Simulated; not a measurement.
Consider the following.

ScSi:
```yaml
crystal:
  lattice:
    - [1.97578, -4.91068, 0.00000]
    - [1.97578, 4.91068, 0.00000]
    - [0.00000, 0.00000, 3.63593]
  atoms:
    - { symbol: Sc, position: [0.13906, 0.86094, 0.75000] }
    - { symbol: Sc, position: [0.86094, 0.13906, 0.25000] }
    - { symbol: Si, position: [0.41841, 0.58159, 0.75000] }
    - { symbol: Si, position: [0.58159, 0.41841, 0.25000] }
```

This is the PBEsol-relaxed structure. Tensor components refer to the Cartesian frame of this cell.

Q: All from PBEsol (plane waves, PAW), unless another level is named. Predict the Debye temperature from the elastic constants.

A: 587 K.

Q: Give the elastic constants (relaxed ions, GPa).

A: C11 = 179, C22 = 253, C33 = 215, C12 = 46.9, C13 = 83.9, C23 = 33.8, C44 = 49.0, C55 = 123, C66 = 61.7.

Space group Cmcm. The first step of the workflow began from a Materials Project structure, measured or hypothetical; the Crystallography Open Database copy checked does not list it. Whether it is the stable phase at ambient conditions was not checked. Symmetry was held in the PBEsol relaxation; its stability against distortions is not shown here. The run is not spin-polarised. As this level gives no gap, shear constants depend on the k-mesh and smearing (Fermi–Dirac, 0.1 eV here).

Potentials: the earlier of the program's two PAW sets. The files were generated under PBE; for other functionals the program regenerates the frozen cores, and for LDA and PBEsol the local potential too.
